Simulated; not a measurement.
## LaNiO3: computed property card

LaNiO$_{3}$:
```xyz
10
Lattice="2.7039 1.5611 4.3165 -2.7039 1.5611 4.3165 0.0000 -3.1222 4.3165" Properties=species:S:1:pos:R:3 pbc="T T T"
La     0.0000     0.0000     3.2374
La     0.0000     0.0000     9.7121
Ni     0.0000     0.0000     0.0000
Ni     0.0000     0.0000     6.4747
O      1.4815    -0.5561     7.5538
O     -1.4815     0.5561     5.3956
O     -0.2592     1.5611     7.5538
O      0.2592    -1.5611     5.3956
O     -1.2224    -1.0050     7.5538
O      1.2224     1.0050     5.3956
```

Space group R-3c (No. 167); conventional cell a = b = 5.4079 Å, c = 12.9494 Å, α = β = 90.00°, γ = 120.00°.

Method: PBEsol (plane waves, PAW). The cell and atoms are relaxed at this level. Other levels are named where they apply.

Cell and energy:

- Volume per atom = 10.93 Å³
- Density = 7.46 g/cm³
- Formation energy from the elements (no fitted shifts) = -2.21 eV/atom

Electronic structure:

- Electronic character: metallic (no gap)
- Density of states at the Fermi level: 0.40 states/eV per atom (mean over ±0.08 eV)
- Gap with spin–orbit coupling: none (metallic)

Magnetism:

Magnetic order: non-magnetic (starting moments vanished)

Mechanics:

* **Bulk modulus (Birch–Murnaghan fit)**: 190 GPa
* **Pressure derivative B′**: 4.4

Phonons:

Highest zone-centre frequency: 602 cm⁻¹
Zone-centre stability: no imaginary mode at Γ

The first step of the workflow began from a Materials Project structure, measured or hypothetical; the Crystallography Open Database files this formula in space group No. 167, but the cells were not matched. Whether it is the stable phase at ambient conditions was not checked. Symmetry was held in the PBEsol relaxation. The workflow began spin-polarised and lost its moments. No Hubbard U is applied. The compound may be a true metal, but semilocal functionals without U, or a wrong spin order, can also close a gap. As this level gives no gap, phonon frequencies hold no LO–TO term and depend on the k-mesh and smearing (Fermi–Dirac, 0.1 eV here). The references are the lowest solids computed at this level, not always the standard phases (solids in place of the gases). Scalar-relativistic: spin–orbit coupling is off unless named, which matters more the heavier the elements.

Potentials: the earlier of the program's two PAW sets. The files were generated under PBE; for other functionals the program regenerates the frozen cores, and for LDA and PBEsol the local potential too.
